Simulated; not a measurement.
Tl$_{2}$Pd$_{3}$Se$_{2}$:
```xyz
7
Lattice="2.9250 1.6888 5.0249 -2.9250 1.6888 5.0249 0.0000 -3.3775 5.0249" Properties=species:S:1:pos:R:3 pbc="T T T"
Tl     0.0000     0.0000     0.0000
Tl     0.0000     0.0000     7.5373
Pd     0.0000     1.6888     5.0249
Pd    -1.4625    -0.8444     5.0249
Pd     1.4625    -0.8444     5.0249
Se     0.0000     0.0000     3.2335
Se     0.0000     0.0000    11.8411
```

Relaxed with r²SCAN. Special points in fractions of this cell's reciprocal vectors: Γ (0.000, 0.000, 0.000); T (0.500, 0.500, 0.500); H2 (0.758, 0.242, 0.500); H0 (0.500, -0.242, 0.242); L (0.500, 0.000, 0.000); S0 (0.371, -0.371, 0.000); S2 (0.629, 0.000, 0.371); F (0.500, 0.000, 0.500).

Task: List the band energies nearest the Fermi level at these points for r²SCAN in a plane-wave PAW code.

Result: In eV from the Fermi level; about four levels below and three above (degenerate sets whole), none deeper than 8.9 eV; points with the same levels are listed once.

```tsv
k	below	above
Γ	-0.30 -0.30 -0.09 -0.09	0.40 4.75 4.75
T	-2.13 -1.88 -1.88 -0.91	0.28 0.28 1.18
H2	-1.37 -1.09 -0.20 -0.04	2.27 2.88 4.09
L	-1.95 -1.61 -1.41 -0.59	0.08 0.21 1.48
S0	-1.48 -1.26 -0.85 -0.60	0.03 2.25 3.06
F	-1.20 -1.03 -0.86 -0.64	0.40 1.57 3.02
```

Space group R-3m. The workflow started from a Materials Project entry (that database holds measured and hypothetical structures alike); the Crystallography Open Database copy checked does not list it. Its standing as an ambient phase is unchecked. The cell was relaxed with r²SCAN under the symmetry of its start; its stability against distortions is not shown here. No spin polarisation was allowed. Spin–orbit coupling is left out wherever it is not named.

Potentials: the later of the program's two PAW sets.
